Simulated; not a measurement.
TlBr (CsCl type), relaxed with r²SCAN+D4 (plane waves, PAW): a = 3.9912 Å, b = 3.9912 Å, c = 3.9912 Å, α = 90.00°, β = 90.00°, γ = 90.00°.

```
Quantity                         Result
-------------------------------  ------
gap (eV)                           2.32
ΔH_f (eV/atom)                    -0.98
electron conductivity mass (mₑ)    0.22
```

Task: The same phase is relaxed and computed with r²SCAN in the same code. What are the cell and these values now?

Result: a = 3.9963 Å, b = 3.9963 Å, c = 3.9963 Å, α = 90.00°, β = 90.00°, γ = 90.00°.

* **gap (eV)**: 2.33
* **ΔH_f (eV/atom)**: -0.97
* **electron conductivity mass (mₑ)**: 0.22

All cells were relaxed under the symmetry of their starts (and spin orders); stability against distortions was not tested throughout. Spin–orbit coupling is left out wherever it is not named.

Potentials: the later of the program's two PAW sets.

The program is a plane-wave DFT code.

Formation energies count from the lowest solids of the elements computed at the same level, not from gases.
